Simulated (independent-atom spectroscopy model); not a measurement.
## X-ray reflectivity of W / TaN / InP

Model calculation of the specular X-ray reflectivity by Parratt recursion with Névot-Croce roughness and Henke factors; no beam divergence or background; θ is the grazing angle of incidence, not 2θ. Photon energy 17479.3 eV; layers from the top.

```csv
layer,density (g/cm³),thickness (nm),roughness of its top (nm)
W,18.85,3.14,0.59
TaN,12.47,1.64,0.55
InP,4.81,substrate,0.55
```

(θ (°), log₁₀ R): (0.100, -0.04), (0.150, -0.13), (0.200, -0.30), (0.250, -0.52), (0.300, -0.81), (0.350, -1.18), (0.400, -1.62), (0.450, -2.13), (0.500, -2.65), (0.550, -2.99), (0.600, -3.13), (0.650, -3.26), (0.700, -3.50), (0.750, -3.84), (0.800, -4.28), (0.850, -4.61), (0.900, -4.57), (0.950, -4.50), (1.000, -4.52), (1.050, -4.65), (1.100, -4.88), (1.150, -5.21), (1.200, -5.68), (1.250, -6.41), (1.300, -8.29), (1.350, -7.19), (1.400, -6.81), (1.450, -6.78), (1.500, -6.92), (1.550, -7.17), (1.600, -7.52), (1.650, -7.99), (1.700, -8.59)

The reflectivity stays below one half from 0.25° on. Away from its ends the grid shows 2 minima deeper than 0.02 in log₁₀ R, and log₁₀ R is -8.6 at 1.7°.
